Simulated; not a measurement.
Co in space group Fd-3m (No. 227; Co on 8a, Co on 16d) at seven volumes, PBEsol in a plane-wave PAW code, scaled uniformly. One row is withheld.

```json
[
 {"V (Å³/atom)": "10.001", "P (GPa)": "23.83"},
 {"V (Å³/atom)": "10.330", "P (GPa)": "15.02"},
 {"V (Å³/atom)": "10.660", "P (GPa)": "?"},
 {"V (Å³/atom)": "10.990", "P (GPa)": "0.00"},
 {"V (Å³/atom)": "11.320", "P (GPa)": "-5.99"},
 {"V (Å³/atom)": "11.649", "P (GPa)": "-11.13"},
 {"V (Å³/atom)": "11.979", "P (GPa)": "-15.53"}
]
```

Problem. Fit the shown pressures and predict the withheld one.

Solution. P = (3/2)B₀(x^(7/2) − x^(5/2))[1 + (3/4)(B′ − 4)(x − 1)] with x = (V₀/V)^(2/3). Least squares on the six rows gives V₀ = 10.993 Å³/atom, B₀ = 213 GPa, B′ = 3.68. At V = 10.660, x = 1.0207 and P = 6.93 GPa. The run itself gave 7.00 GPa.

The workflow started from a Materials Project entry (that database holds measured and hypothetical structures alike); the Crystallography Open Database copy checked does not list it. It is not the phase usual at ambient conditions (space group No. 194). The cell was relaxed with PBEsol under the symmetry of its start; its stability against distortions is not shown here. Magnetic state: ferromagnetic, chosen from 4 collinear starts compared on coarse meshes (ties went to the first, and starts can fall back to one state), not a proven ground state.

Potentials: the earlier of the program's two PAW sets. The files were generated under PBE; for other functionals the program regenerates the frozen cores, and for LDA and PBEsol the local potential too.
